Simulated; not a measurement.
HgSe:
```cif
data_Hg3Se3
_chemical_formula_sum 'Hg3 Se3'
_space_group_name_H-M_alt 'P3221'
_space_group_IT_number 154
_space_group_name_Hall 'P 32 2"'
_cell_length_a 4.56657
_cell_length_b 4.56657
_cell_length_c 9.96759
_cell_angle_alpha 90.000
_cell_angle_beta 90.000
_cell_angle_gamma 120.000
loop_
_atom_site_label
_atom_site_type_symbol
_atom_site_symmetry_multiplicity
_atom_site_Wyckoff_symbol
_atom_site_fract_x
_atom_site_fract_y
_atom_site_fract_z
_atom_site_occupancy
Hg1 Hg 3 a 0.26242 0.26242 0.00000 1
Se1 Se 3 b 0.52219 0.52219 0.50000 1
```

Relaxed at zero pressure with PBE in a plane-wave PAW code.

Q: The volume is lowered by 3 % and shape and atoms relax at that volume. What pressure results, and how do the axes share the change?

A: 0.2 GPa; a -1.3 %, b -1.3 %, c -0.4 %; the energy rises by 1 meV/atom.

Q: The gap sampled on the k-mesh is 1.19 eV before. And after?

A: 1.08 eV.

Q: Give the new structure.

A: 
Space group P3₂21 (No. 154); a = 4.5057 Å, b = 4.5057 Å, c = 9.9316 Å, α = 90.00°, β = 90.00°, γ = 120.00°

| atom | site | symmetry | x | y | z |
|---|---|---|---|---|---|
| Hg | 3a | .2. | 0.2737 | 0.2737 | 0.0000 |
| Se | 3b | .2. | 0.5127 | 0.5127 | 0.5000 |

The phase is kept; no other phase was compared at this pressure.

Space group P3_221. The cell is a constructed one: a structure type filled with these elements; the Crystallography Open Database copy checked does not list it. COD files the formula under space group No. 216, so this cell is another polymorph or a model. Its standing as an ambient phase is unchecked. Symmetry was held in the PBE relaxation; whether a distortion lowers the energy is not shown. A crystal of weakly bound chains computed without a dispersion correction: the cell and the soft elastic constants depend strongly on that. Scalar-relativistic: spin–orbit coupling is off unless named, which matters more the heavier the elements.

Potentials: the later of the program's two PAW sets.
